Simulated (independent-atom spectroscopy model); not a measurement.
Simulated: specular X-ray reflectivity by Parratt recursion with Névot-Croce roughness and Henke factors; no beam divergence or background; θ is the grazing angle of incidence, not 2θ. Photon energy 8047.8 eV (λ = 1.5406 Å).

Q: A film of La lies on MgO (density 3.58 g/cm³, roughness 0.14 nm). What thickness, density and surface roughness give this curve?

```tsv
θ (°)	log₁₀ R
0.07	-0.04
0.09	-0.05
0.11	-0.06
0.13	-0.07
0.15	-0.09
0.17	-0.10
0.19	-0.12
0.21	-0.14
0.23	-0.17
0.25	-0.21
0.27	-0.27
0.29	-0.37
0.31	-0.55
0.33	-0.76
0.35	-0.98
0.37	-1.13
0.39	-1.28
0.41	-1.47
0.43	-1.53
0.45	-1.64
0.47	-1.83
0.49	-1.86
0.51	-1.90
0.53	-2.08
0.55	-2.20
0.57	-2.16
0.59	-2.23
0.61	-2.43
0.63	-2.49
0.65	-2.43
0.67	-2.51
0.69	-2.72
0.71	-2.75
0.73	-2.67
0.75	-2.75
0.77	-2.98
0.79	-3.00
0.81	-2.89
0.83	-2.96
0.85	-3.19
0.87	-3.24
0.89	-3.11
0.91	-3.14
0.93	-3.38
0.95	-3.48
0.97	-3.32
0.99	-3.31
1.01	-3.53
1.03	-3.71
1.05	-3.55
1.07	-3.47
1.09	-3.65
1.11	-3.92
1.13	-3.79
1.15	-3.64
1.17	-3.76
1.19	-4.07
1.21	-4.04
1.23	-3.83
1.25	-3.87
```

A: The curve was made with thickness 49.9 nm, density 5.5 g/cm³ and roughness 0.55 nm. In a fit the fringe spacing fixes the thickness, the fringe contrast, and the critical angle where the film's is the higher one, the density, and the decay at high angle the roughness. Three successive clear minima on this grid, from 1.03° to 1.19°, give λ/(2Δsin θ) ≈ 55 nm without a refraction correction.
